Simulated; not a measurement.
## NMR crystallography of ZnS with Cs replacing Zn: given against relaxed positions

Start: a supercell of ZnS (space group P6_3mc) built from an entry of the Crystallography Open Database (COD) (the entry's cell lengths or inner coordinates differ somewhat from later room-temperature determinations), with all atoms left at the host's positions.

```xyz
36
Lattice="5.7180 3.3013 0.0000 -5.7180 3.3013 0.0000 0.0000 0.0000 18.6900" Properties=species:S:1:pos:R:3 pbc="T T T"
Cs    0.0000    0.0000    0.0000
Zn   -1.9060    3.3013    0.0000
Zn    1.9060    3.3013    0.0000
Zn    0.0000    0.0000    9.3450
Zn   -1.9060    3.3013    9.3450
Zn    1.9060    3.3013    9.3450
Zn    0.0000    2.2009    3.1151
Zn    3.8120    2.2009    3.1151
Zn   -3.8120    2.2009    3.1151
Zn   -3.8120    4.4017   12.4601
Zn    0.0000    4.4017   12.4601
Zn   -1.9060    1.1004   12.4601
Zn   -3.8120    4.4017    6.2299
Zn    0.0000    4.4017    6.2299
Zn   -1.9060    1.1004    6.2299
Zn    0.0000    2.2009   15.5749
Zn    3.8120    2.2009   15.5749
Zn   -3.8120    2.2009   15.5749
S     0.0000    0.0000    2.3362
S    -1.9060    3.3013    2.3362
S     1.9060    3.3013    2.3362
S     0.0000    0.0000   11.6812
S    -1.9060    3.3013   11.6812
S     1.9060    3.3013   11.6812
S     0.0000    2.2009    5.4513
S     3.8120    2.2009    5.4513
S    -3.8120    2.2009    5.4513
S    -3.8120    4.4017   14.7963
S     0.0000    4.4017   14.7963
S    -1.9060    1.1004   14.7963
S    -3.8120    4.4017    8.5662
S     0.0000    4.4017    8.5662
S    -1.9060    1.1004    8.5662
S     0.0000    2.2009   17.9112
S     3.8120    2.2009   17.9112
S    -3.8120    2.2009   17.9112
```

Atom numbers follow the list; atoms alike are taken as one site, whose name carries the number of the first.

Method: Kohn–Sham DFT, PBE, plane waves and PAW, scalar-relativistic, 420 eV cutoff, Γ-centred 3×3×1 k-points, Fermi–Dirac smearing 0.01 eV, cell charge -1.

The largest force at the start is 7.9 eV/Å. Relaxing the ions at fixed cell moves them by 0.982 Å at most (atom 36, S) and 0.312 Å rms.

| site | atom | moved (Å) | first shell before | first shell after | V_zz before (10²¹ V/m²) | η before |
| --- | --- | --- | --- | --- | --- | --- |
| Cs | 1 | 0.552 | 4 S at 2.33–2.34 Å | 7 S at 3.13–3.47 Å; also 3 Zn at 3.46 Å | -0.49 | 0.00 |
| Zn5 | 5 | 0.027 | 4 S at 2.33–2.34 Å | 4 S at 2.31–2.33 Å | -0.32 | 0.00 |
| Zn7 | 7 | 0.086 | 4 S at 2.33–2.34 Å | 4 S at 2.27–2.35 Å | -1.19 | 0.87 |
| Zn13 | 13 | 0.040 | 4 S at 2.33–2.34 Å | 4 S at 2.31–2.32 Å | 0.70 | 0.39 |
| Zn16 | 16 | 0.124 | 4 S at 2.33–2.34 Å | 4 S at 2.29–2.38 Å | -1.47 | 0.18 |
| S19 | 19 | 0.245 | 3 Zn at 2.33 Å, 1 Cs at 2.34 Å | 3 Zn at 2.27 Å | -7.37 | 0.00 |
| S20 | 20 | 0.130 | 4 Zn at 2.33–2.34 Å | 4 Zn at 2.31–2.33 Å | -0.54 | 0.00 |
| S28 | 28 | 0.130 | 4 Zn at 2.33–2.34 Å | 4 Zn at 2.28–2.38 Å | 1.10 | 0.18 |
| S31 | 31 | 0.025 | 4 Zn at 2.33–2.34 Å | 4 Zn at 2.32–2.33 Å | -0.61 | 0.07 |
| S34 | 34 | 0.982 | 3 Zn at 2.33–2.34 Å, 1 Cs at 2.33 Å | 3 Zn at 2.23–2.29 Å | -7.78 | 0.43 |

Question: What are V_zz and η after the relaxation?

Answer: 

```json
{"site": "Cs", "atom": "1", "V_zz after": "13.52", "η after": "0.00", "change of V_zz": "+14.01"}
{"site": "Zn5", "atom": "5", "V_zz after": "-1.09", "η after": "0.00", "change of V_zz": "-0.77"}
{"site": "Zn7", "atom": "7", "V_zz after": "-2.39", "η after": "0.44", "change of V_zz": "-1.20"}
{"site": "Zn13", "atom": "13", "V_zz after": "0.51", "η after": "0.42", "change of V_zz": "-0.19"}
{"site": "Zn16", "atom": "16", "V_zz after": "-3.70", "η after": "0.59", "change of V_zz": "-2.23"}
{"site": "S19", "atom": "19", "V_zz after": "-10.04", "η after": "0.00", "change of V_zz": "-2.67"}
{"site": "S20", "atom": "20", "V_zz after": "-0.39", "η after": "0.00", "change of V_zz": "+0.15"}
{"site": "S28", "atom": "28", "V_zz after": "-2.44", "η after": "0.18", "change of V_zz": "–"}
{"site": "S31", "atom": "31", "V_zz after": "-1.05", "η after": "0.21", "change of V_zz": "-0.44"}
{"site": "S34", "atom": "34", "V_zz after": "11.41", "η after": "0.86", "change of V_zz": "–"}
```

The largest change of V_zz along a kept axis is on Cs, from -0.49 to 13.52. Small gradients that grow severalfold: Zn5 (-0.32 to -1.09). In per cent, |V_zz| changes by -27 to +151 on Zn, -29 to +73 on S (all sites that start above 0.5, bar those whose gradient vanishes or changes sign or whose main axis turns by over 40°). Where |V_zz| stays above 0.1 and the axes keep their order, η moves most on Zn7, from 0.87 to 0.44. V_zz changes sign on Cs (same axis). On S34, S28 the largest principal value lies along another axis in the second run, so the two V_zz can't be compared directly. The table leaves out 6 of the 16 sites, with |V_zz| up to 2.18; their tensors move by 1.20 at most along any direction. The statements above cover all sites. The host's own positions weren't relaxed first, so part of the change far from the defect can be the host's relaxation.

The defect repeats with the cell of 36 atoms, so it feels its images: sites between two images don't show the values beside a lone defect, and zeros or small values of η there can come from the images' arrangement. S and Zn carry a gradient in the pure host already, so the values there aren't the defect's effect alone. A uniform background compensates the cell's charge. Without spin–orbit coupling (the program notes it for Cs) the gradients can shift by some per cent, and by up to a factor of two, as the program warns.
Before: With a gap of 0.4 eV on this mesh, small gradients can still move by 0.1 × 10²¹ V/m² or more as the k-mesh gets denser. The cell keeps the host's lattice, where the PBE pressure is 8 GPa (in a charged cell this depends on the convention for the mean potential). The neighbours have not yet relaxed around the defect (largest force 7.9 eV/Å), so the values at and beside it are those of a strained start, not of the defect in a real crystal.
After: The relaxation keeps the site symmetry 3m of the start, so the impurity can move only along its axis; a start off the site could end lower. With a gap of 0.6 eV on this mesh, small gradients can still move by 0.1 × 10²¹ V/m² or more as the k-mesh gets denser. The cell keeps the host's lattice, where the PBE pressure is 5 GPa (in a charged cell this depends on the convention for the mean potential).

Time and hardware: of two timed runs behind this (inputs of 36 atoms), the shorter needed 32 s of wall time and the longer 3.2 min, on one thread of AMD EPYC 9R45 (Zen 5). Launch command: `dft run input.yaml --threads 1 --pin off --max-ram 3072MiB --backend cpu --events-out ev --progress --plain --runs-dir out`. The machines were shared with other jobs. The program was a development build.
